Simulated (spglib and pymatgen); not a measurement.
**ZnS: one structure**

```yaml
crystal:
  lattice:
    - [3.80832, 0.00000, 0.00000]
    - [-1.90416, 3.29810, 0.00000]
    - [0.00000, 0.00000, 43.62514]
  atoms:
    - { symbol: Zn, position: [0.00000, 0.00000, 0.14290] }
    - { symbol: Zn, position: [0.66667, 0.33333, 0.07150] }
    - { symbol: Zn, position: [0.00000, 0.00000, 0.57140] }
    - { symbol: Zn, position: [0.33333, 0.66667, 0.21430] }
    - { symbol: Zn, position: [0.33333, 0.66667, 0.78570] }
    - { symbol: Zn, position: [0.66667, 0.33333, 0.64290] }
    - { symbol: Zn, position: [0.66667, 0.33333, 0.42870] }
    - { symbol: Zn, position: [0.00000, 0.00000, 0.85720] }
    - { symbol: Zn, position: [0.66667, 0.33333, 0.92860] }
    - { symbol: Zn, position: [0.00000, 0.00000, 0.71440] }
    - { symbol: Zn, position: [0.66667, 0.33333, 0.28570] }
    - { symbol: Zn, position: [0.00000, 0.00000, 0.35720] }
    - { symbol: Zn, position: [0.33333, 0.66667, 0.00000] }
    - { symbol: Zn, position: [0.33333, 0.66667, 0.50000] }
    - { symbol: S, position: [0.33333, 0.66667, 0.55350] }
    - { symbol: S, position: [0.66667, 0.33333, 0.48210] }
    - { symbol: S, position: [0.00000, 0.00000, 0.19640] }
    - { symbol: S, position: [0.66667, 0.33333, 0.33920] }
    - { symbol: S, position: [0.00000, 0.00000, 0.91070] }
    - { symbol: S, position: [0.33333, 0.66667, 0.83930] }
    - { symbol: S, position: [0.00000, 0.00000, 0.76780] }
    - { symbol: S, position: [0.33333, 0.66667, 0.26780] }
    - { symbol: S, position: [0.66667, 0.33333, 0.69650] }
    - { symbol: S, position: [0.00000, 0.00000, 0.41070] }
    - { symbol: S, position: [0.33333, 0.66667, 0.05360] }
    - { symbol: S, position: [0.00000, 0.00000, 0.62490] }
    - { symbol: S, position: [0.66667, 0.33333, 0.98210] }
    - { symbol: S, position: [0.66667, 0.33333, 0.12500] }
```

**Question.** Write the same structure as an XYZ file.

**Answer.** 
```xyz
28
Lattice="3.8083 0.0000 0.0000 -1.9042 3.2981 0.0000 0.0000 0.0000 43.6251" Properties=species:S:1:pos:R:3 pbc="T T T"
Zn     0.0000     0.0000     6.2340
Zn     1.9042     1.0994     3.1192
Zn     0.0000     0.0000    24.9274
Zn     0.0000     2.1987     9.3489
Zn     0.0000     2.1987    34.2763
Zn     1.9042     1.0994    28.0466
Zn     1.9042     1.0994    18.7021
Zn     0.0000     0.0000    37.3955
Zn     1.9042     1.0994    40.5103
Zn     0.0000     0.0000    31.1658
Zn     1.9042     1.0994    12.4637
Zn     0.0000     0.0000    15.5829
Zn     0.0000     2.1987     0.0000
Zn     0.0000     2.1987    21.8126
S      0.0000     2.1987    24.1465
S      1.9042     1.0994    21.0317
S      0.0000     0.0000     8.5680
S      1.9042     1.0994    14.7976
S      0.0000     0.0000    39.7294
S      0.0000     2.1987    36.6146
S      0.0000     0.0000    33.4954
S      0.0000     2.1987    11.6828
S      1.9042     1.0994    30.3849
S      0.0000     0.0000    17.9168
S      0.0000     2.1987     2.3383
S      0.0000     0.0000    27.2613
S      1.9042     1.0994    42.8442
S      1.9042     1.0994     5.4531
```

Structure: Materials Project mp-556392, relaxed with DFT. Analysis: spglib and pymatgen, 0.01 Å.
